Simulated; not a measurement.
MoSe2 (2H-MoS2 type, space group P6_3/mmc)

```
CELL_PARAMETERS angstrom
      3.22765     0.00000     0.00000
     -1.61383     2.79523     0.00000
      0.00000     0.00000    12.34574
ATOMIC_POSITIONS crystal
  Mo 0.33333 0.66667 0.25000
  Mo 0.66667 0.33333 0.75000
  Se 0.33333 0.66667 0.61469
  Se 0.66667 0.33333 0.11469
  Se 0.66667 0.33333 0.38531
  Se 0.33333 0.66667 0.88531
```

In this cell atom 6 (Se, nearest neighbour Mo at 2.503 Å; its periodic images, 3.2 Å or more away, move with it) is moved by s along Cartesian [110], unit vector (0.707, 0.707, 0.000); all other atoms and the cell stay fixed.

These are PBEsol-D3(BJ) (plane waves to 420 eV, PAW, scalar-relativistic) values and carry that method's errors. k mesh 9×9×3 (Γ-centred), Fermi-Dirac smearing 0.05 eV. E stands for the smeared free energy. F⊥ is the part of the force across the line. MoSe2 is run without spin polarisation. MoSe2 was relaxed with its symmetry unable to fall. The PAW data are the program's earlier set. The zero of ΔE is the undisplaced structure.

Problem. Predict the ΔE (meV/cell) and |F⊥| (eV/Å) at s (Å) = -0.400, -0.300, -0.200, -0.100, 0.100, 0.200, 0.400, 0.500.

Solution. 
```tsv
s (Å)	ΔE (meV/cell)	|F⊥| (eV/Å)
-0.400	787	2.116
-0.300	435	1.150
-0.200	189	0.493
-0.100	46	0.119
0.100	43	0.109
0.200	168	0.417
0.400	616	1.510
0.500	915	2.232
```

(A displaced cell: forces are minus the slopes of the energy, force constants its curvatures, and phonons follow from these.)
